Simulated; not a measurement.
Given:

KRb2BiF6:
```
CELL_PARAMETERS angstrom
      0.00000     4.63189     4.63189
      4.63189     0.00000     4.63189
      4.63189     4.63189     0.00000
ATOMIC_POSITIONS crystal
  K  0.50000 0.50000 0.50000
  Rb 0.75000 0.75000 0.75000
  Rb 0.25000 0.25000 0.25000
  Bi 0.00000 0.00000 0.00000
  F  0.23929 0.76071 0.76071
  F  0.76071 0.23929 0.23929
  F  0.76071 0.23929 0.76071
  F  0.23929 0.76071 0.23929
  F  0.76071 0.76071 0.23929
  F  0.23929 0.23929 0.76071
```

This is the LDA-relaxed structure.

**Question.** All from LDA (plane waves, PAW), unless another level is named. Give the Born charges (a third of the trace).

**Answer.** K +1.29, Rb +1.23, Bi +3.56, F -1.22 e.

**Question.** And the electronic dielectric constant ε∞ (DFPT)?

**Answer.** 2.33.

Space group Fm-3m. The first step of the workflow began from a Materials Project structure, measured or hypothetical; the Crystallography Open Database files this formula in space group No. 225, but the cells were not matched. Whether it is the stable phase at ambient conditions was not checked. The cell was relaxed with LDA under the symmetry of its start. At this level the phase is dynamically unstable (imaginary phonons). Spin–orbit coupling is left out wherever it is not named.

Potentials: the later of the program's two PAW sets.
